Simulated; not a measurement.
ZrSi, in the lowest among the structures calculated here: Cmcm (No. 63), oS8; a = 3.730 Å, b = 9.879 Å, c = 3.743 Å, α = β = γ = 90.00°; Zr 4c (0.000, 0.355, 0.250); Si 4c (0.000, 0.079, 0.250). These are PBEsol (plane waves to 420 eV, PAW, scalar-relativistic) values and carry that method's errors. Element references, the lowest calculated here: Zr (P6/mmm, not the ambient form), Si (Fd-3m).

Total energies (eV/atom, σ → 0; comparable only within this code, potentials and settings):

```
phase        E (eV/atom)
-----------  -----------
ZrSi (Cmcm)    -2376.092
Zr (P6/mmm)    -4128.645
Si (Fd-3m)      -621.492
```

Q: What is the formation energy of this Cmcm form of ZrSi from the elements?

A: E_f = -2376.092 − [1 × (-4128.645) + 1 × (-621.492)] / 2 = -1.02 eV/atom (-2.0 eV per formula unit).

Static energies, no anion corrections, no zero-point energy. Values are rounded to 0.01 eV/atom. The compounds carry no spin polarisation.
